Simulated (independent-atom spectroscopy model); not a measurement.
# X-ray reflectivity of SiC / WSe₂ / ZnSe / Cu / GaN

Model calculation of the specular X-ray reflectivity by Parratt recursion with Névot-Croce roughness and Henke factors; no beam divergence or background; θ is the grazing angle of incidence, not 2θ. Photon energy 10000 eV; layers from the top.

```csv
layer,density (g/cm³),thickness (nm),roughness of its top (nm)
SiC,2.81,3.89,0.53
WSe₂,9.17,3.16,0.58
ZnSe,4.57,31.5,0.97
Cu,8.8,29.4,0.85
GaN,6.15,substrate,0.67
```

```
θ (°)  log₁₀ R
 0.06    -0.01
 0.07    -0.01
 0.08    -0.01
 0.09    -0.01
  0.1    -0.01
 0.11    -0.01
 0.12    -0.01
 0.13    -0.01
 0.14    -0.02
 0.15    -0.02
 0.16    -0.02
 0.17    -0.02
 0.18    -0.03
 0.19    -0.03
  0.2    -0.04
 0.21    -0.06
 0.22    -0.08
 0.23    -0.15
 0.24    -0.36
 0.25    -0.30
 0.26    -0.23
 0.27    -0.38
 0.28    -1.08
 0.29    -0.84
  0.3    -0.41
 0.31    -0.37
 0.32    -0.54
 0.33    -1.09
 0.34    -2.03
 0.35    -1.33
 0.36    -0.98
 0.37    -0.86
 0.38    -0.94
 0.39    -1.18
  0.4    -1.51
 0.41    -1.85
 0.42    -2.36
 0.43    -2.20
 0.44    -1.69
 0.45    -1.50
 0.46    -1.53
 0.47    -1.71
 0.48    -1.95
 0.49    -2.15
  0.5    -2.36
 0.51    -2.89
 0.52    -3.86
 0.53    -2.60
 0.54    -2.20
 0.55    -2.07
 0.56    -2.13
 0.57    -2.28
 0.58    -2.43
 0.59    -2.49
  0.6    -2.58
 0.61    -2.89
 0.62    -3.70
 0.63    -3.09
 0.64    -2.55
 0.65    -2.34
```

The reflectivity stays below one half from 0.27° on. Away from its ends the grid shows 6 minima deeper than 0.02 in log₁₀ R, and log₁₀ R is -2.3 at 0.65°.
